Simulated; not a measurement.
Ti:
```
Ti
1.0
    0.00000     3.01430     3.01430
    3.01430     0.00000     3.01430
    3.01430     3.01430     0.00000
Ti
2
Cartesian
  0.00000   0.00000   0.00000
  1.50715   1.50715   1.50715
```
The run is spin-polarised.

This is the PBE-relaxed structure.

Q: All from PBE in a plane-wave PAW code, unless another level is named. Predict the magnetic order.

A: ferromagnetic.

Space group Fd-3m (diamond). The start of the workflow was typed in or built on a structure type; neither database checked (COD, Materials Project) lists it. It is not the phase usual at ambient conditions (space group No. 194). The PBE relaxation kept the symmetry of its start; its stability against distortions is not shown here. The final state is ferromagnetic, chosen from 4 collinear starts compared on coarse meshes (ties went to the first, and starts can fall back to one state), not a proven ground state.

Potentials: the earlier of the program's two PAW sets.
